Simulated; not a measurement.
AgAt (space group F-43m, from a cell of AgI)

Computed with an electronic-structure code (plane waves, PAW, 600 eV cutoff): PBE, scalar-relativistic, no spin polarisation, 8×8×8 k-mesh, Gaussian smearing of 0.05 eV. The datasets are the program's generated set soft_2.

```
CELL_PARAMETERS angstrom
0.00000 3.40870 3.40870
3.40870 0.00000 3.40870
3.40870 3.40870 0.00000
ATOMIC_POSITIONS crystal
Ag 0.00000 0.00000 0.00000
At 0.75000 0.75000 0.75000
```

This is a trial structure made by placing the elements on a prototype's sites, so it needn't be the stable form.

Cell and atoms are those of this level's equilibrium.

Elastic constants come from the stress of slightly strained cells with relaxed atoms, in GPa, Voigt order xx, yy, zz, yz, xz, xy in the Cartesian frame of the vectors above.

```
28.20 22.34 22.34  0.00  0.00  0.00
22.34 28.20 22.34  0.00  0.00  0.00
22.34 22.34 28.20  0.00  0.00  0.00
 0.00  0.00  0.00  8.21  0.00  0.00
 0.00  0.00  0.00  0.00  8.21  0.00
 0.00  0.00  0.00  0.00  0.00  8.21
```

Q: Work out the Voigt, Reuss and Hill moduli.

A: Voigt: K = (C11 + C22 + C33 + 2(C12 + C13 + C23))/9 = 24 GPa, G = (C11 + C22 + C33 − C12 − C13 − C23 + 3(C44 + C55 + C66))/15 = 6.1 GPa. Reuss, from the compliances S = C⁻¹: K = 24 GPa, G = 4.8 GPa. Hill means: K = 24 GPa, G = 5.4 GPa.

Q: And Young's modulus, Poisson's ratio, Pugh's ratio and the anisotropy?

A: E = 9KG/(3K + G) = 15.2 GPa, ν = (3K − 2G)/(6K + 2G) = 0.40, K/G = 4.47 (over the 1.75 that Pugh's rule, made for metals, takes as the line between brittle and ductile), universal anisotropy index 5G_V/G_R + K_V/K_R − 6 = 1.4. The eigenvalues of C are 5.9, 5.9, 8.2, 8.2, 8.2, 73 GPa, all positive.

Q: What sound velocities and Debye temperature follow for a polycrystal?

A: With a density of 6.663 g/cm³ (mean mass 158.9 u, 39.61 Å³/atom), K = 24.30 and G = 5.43 GPa from the unrounded constants, v_l = √((K + 4G/3)/ρ) = 2180 m/s and v_t = √(G/ρ) = 900 m/s. The mean [(1/v_l³ + 2/v_t³)/3]^(−1/3) is 1020 m/s, and θ_D = (ħ/k_B)(6π²/V)^(1/3) v_m ≈ 89 K, with V the volume an atom. This is the low-temperature, elastic estimate.

For a cubic crystal three numbers say it all: C11 = 28.2, C12 = 22.3, C44 = 8.2 GPa. K = (C11 + 2C12)/3 = 24.3 GPa. The two shear moduli are C44 and C′ = (C11 − C12)/2 = 2.9 GPa, so Zener's ratio C44/C′ is 2.81: the crystal is stiffest along ⟨111⟩ and softest along ⟨100⟩. The Cauchy pressure C12 − C44 is 14 GPa; pair forces would make it zero if every atom sat on a centre of inversion, which isn't so here, so internal relaxation also enters.

The equation of state, an independent route, gives B0 = 24 GPa, against 24 GPa here.

Cost: 3.1 min on 2 threads of Arm Neoverse N1 (shared host), peak memory 0.61 GiB.

Spin–orbit coupling, which matters for such heavy elements, is left out. The cutoff lies a little under the one recommended for one of the datasets.
